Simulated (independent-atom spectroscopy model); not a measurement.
Simulated without chemical shifts from Dirac-Slater cross sections, dipole angular factors and TPP-2M paths; analyser transmission is flat. The TPP-2M gap parameter is set to 0, which shortens the paths if the solid is an insulator. Listed are full shells bound by more than 14 eV, with kinetic energy above 150 eV and area above 1 % of the strongest (a doublet is listed only if both partners pass the cuts on binding and kinetic energy, and then whole if its stronger partner passes 1 %); Auger lines and the 2s levels of N, O and F are left out, and shallow levels are bands in real solids. Conditions: photon energy 1253.6 eV, 54.7° between source and analyser; density 7.983 g/cm³.

Problem. Which composition gives this spectrum?

```
binding energy (eV)  relative intensity
               16.8                 1.9
               19.3                0.94
               23.9                14.9
               24.9                10.3
               75.1                14.5
               77.3                 7.5
               83.6                21.1
              102.5                16.5
              105.3                11.4
              122.5                 7.5
              137.1                 6.0
              196.0                10.5
              205.8                 4.9
              274.7                 4.0
              484.9               100.0
              493.2                68.3
              714.6                41.7
              756.5                18.8
              836.0                59.7
              853.0                40.0
              884.7                11.2
              932.7                61.3
              952.3                30.3
             1096.7                11.9
```

In this model the signal per atom, relative to the largest, is 1.00 for the peak at 836.0, 0.837 for the peak at 484.9, 0.513 for the peak at 932.7.

A. LaCuSn
B. LaCu₂Sn₂
C. La₂CuSn₄
D. LaCu₅Sn

Solution. B. Assignments: 16.8 La 5p3/2, 19.3 La 5p1/2, 23.9 Sn 4d5/2, 24.9 Sn 4d3/2, 75.1 Cu 3p3/2, 77.3 Cu 3p1/2, 83.6 Sn 4p, 102.5 La 4d5/2, 105.3 La 4d3/2, 122.5 Cu 3s, 137.1 Sn 4s, 196.0 La 4p3/2, 205.8 La 4p1/2, 274.7 La 4s, 484.9 Sn 3d5/2, 493.2 Sn 3d3/2, 714.6 Sn 3p3/2, 756.5 Sn 3p1/2, 836.0 La 3d5/2, 853.0 La 3d3/2, 884.7 Sn 3s, 932.7 Cu 2p3/2, 952.3 Cu 2p1/2, 1096.7 Cu 2s. Intensity over signal per atom gives La 59.7/1.00 ≈ 60, Sn 100.0/0.837 ≈ 120, Cu 61.3/0.513 ≈ 120, in the ratio 1 : 2 : 2.
